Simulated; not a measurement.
The relaxed structure here is a generated cell of Te2Mo: the first start was made by placing the elements on the sites of a structure type, and the end was not matched to a known phase here, so it may be hypothetical. Known forms of Te2Mo include space group No. 194.

One stationary structure of Te$_{2}$Mo. These are PBEsol (plane waves to 420 eV, PAW, scalar-relativistic) values and carry that method's errors.

```xyz
6
Lattice="-2.7210 2.7210 4.5198 2.7210 -2.7210 4.5198 2.7210 2.7210 -4.5198" Properties=species:S:1:pos:R:3 pbc="T T T"
Te     2.7210     0.0000     4.0701
Te     2.7210     0.0000     0.4497
Te     0.0000     0.0000     2.7096
Te     0.0000     0.0000     6.3301
Mo     0.0000     2.7210     2.2599
Mo     0.0000     0.0000     0.0000
```

Q: Determine the symmetry and give the standard cell with its independent sites.

A: Space group I4₁/amd, origin choice 1 (No. 141); a = b = 5.4420 Å, c = 9.0396 Å, α = β = γ = 90.00°

| atom | site | symmetry | x | y | z |
|---|---|---|---|---|---|
| Te | 8e | 2mm. | 0.0000 | 0.0000 | 0.2997 |
| Mo | 4a | -4m2 | 0.0000 | 0.0000 | 0.0000 |

Q: Give the shortest distances between elements (the closest pairs, up to four, under 3.6 Å).

A: Mo–Te 2.71 Å; Te–Te 3.04 Å; Mo–Mo 3.54 Å.

```json
{
  "volume_per_atom": "22.31 Å³",
  "band_gap": "zero (metallic)",
  "Density of states at the Fermi level": "about 0.97 states/eV/atom (0.05 eV Fermi–Dirac broadening, 12×12×12 k-mesh)"
}
```

No spin polarisation in the result. A magnetic state may lie lower.

The run could not lose the symmetry of its start, so the end can be a saddle point.
